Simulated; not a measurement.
Data:

CsCaH3 (cubic perovskite, Pm-3m), a = b = c = 4.623 Å, α = β = γ = 90.00°.

This is the PBE-relaxed structure.

Task: All from PBE (plane waves, PAW), unless another level is named. Estimate the band gap.

Result: 3.16 eV (direct).

Task: What about the electron effective mass?

Result: 0.46, 0.46, 0.49 mₑ (principal values).

Task: What about the weight of the conduction-edge state by species (Voronoi cells)?

Result: H 57 %, Ca 22 %, Cs 21 %.

Task: Next, the weight of the valence-edge state by species (Voronoi cells)?

Result: H 88 %, Cs 7 %, Ca 5 %.

The workflow started from a Materials Project entry (that database holds measured and hypothetical structures alike); the Crystallography Open Database copy checked does not list it. Its standing as an ambient phase is unchecked. The cell was relaxed with PBE under the symmetry of its start; whether a distortion lowers the energy is not shown. Scalar-relativistic: spin–orbit coupling is off unless named, which matters more the heavier the elements.

Potentials: the later of the program's two PAW sets.
